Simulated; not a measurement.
KTbS2:
```yaml
crystal:
  lattice:
    - [2.03110, 1.17266, 7.31023]
    - [-2.03110, 1.17266, 7.31023]
    - [0.00000, -2.34531, 7.31023]
  atoms:
    - { symbol: K, position: [0.00000, 0.00000, 0.00000] }
    - { symbol: Tb, position: [0.50000, 0.50000, 0.50000], spin: 5.9 }
    - { symbol: S, position: [0.23434, 0.23434, 0.23434], spin: 0.0 }
    - { symbol: S, position: [0.76566, 0.76566, 0.76566], spin: 0.0 }
```

Relaxed with r²SCAN. Special points in fractions of this cell's reciprocal vectors: Γ (0.000, 0.000, 0.000); T (0.500, 0.500, 0.500); H2 (0.816, 0.184, 0.500); H0 (0.500, -0.184, 0.184); L (0.500, 0.000, 0.000); S0 (0.342, -0.342, 0.000); S2 (0.658, 0.000, 0.342); F (0.500, 0.000, 0.500).

Problem. List the band energies nearest the valence-band maximum at these points for the unnamed program at the r²SCAN level (PAW).

Solution. In eV from the valence-band maximum; about four levels below and three above (degenerate sets whole), none deeper than 8.9 eV; points with the same levels are listed once.

```tsv
k	below	above
Γ ↑	-2.55 -2.55 -0.97 -0.72 -0.72	3.06 3.06 3.36
T ↑	-2.50 -2.50 -1.76 -0.83 -0.83	3.12 3.12 3.42
H2 ↑	-2.80 -2.09 -2.06 -1.85	3.27 3.97 4.34
L ↑	-2.31 -2.26 -1.79 -1.51	2.28 4.67 4.77
S0 ↑	-2.84 -2.08 -2.06 -1.87	3.30 4.13 4.18
F ↑	-2.37 -2.30 -1.46 -1.43	1.83 4.71 4.91
Γ ↓	-1.33 -1.07 -1.07 -0.06	1.67 1.69 1.69
T ↓	-2.05 -1.16 -1.16 -0.07	1.55 1.66 1.66
H2 ↓	-2.03 -2.01 -1.82 0.00	1.30 1.30 1.34
L ↓	-2.17 -2.16 -1.88 -1.60 -0.01	1.29 1.37 1.42
S0 ↓	-2.03 -2.01 -1.83 0.00	1.30 1.30 1.34
F ↓	-2.20 -1.58 -1.52 -0.01	1.30 1.40 1.42
```

Space group R-3m. The workflow started from an entry of the Crystallography Open Database (COD, 295 K). Its standing as an ambient phase is unchecked. The r²SCAN relaxation kept the symmetry of its start; whether a distortion lowers the energy is not shown. Spin order of the final state: ferromagnetic, the only order run, not a proven ground state. The cell computed holds one magnetic atom, so no antiferromagnetic order was within reach. The 4f shell is in the valence, and the state reached may lie above the lowest one. Other orbital occupations within this spin state were not tried. No Hubbard U is applied. Spin–orbit coupling is left out wherever it is not named.

Potentials: the later of the program's two PAW sets.
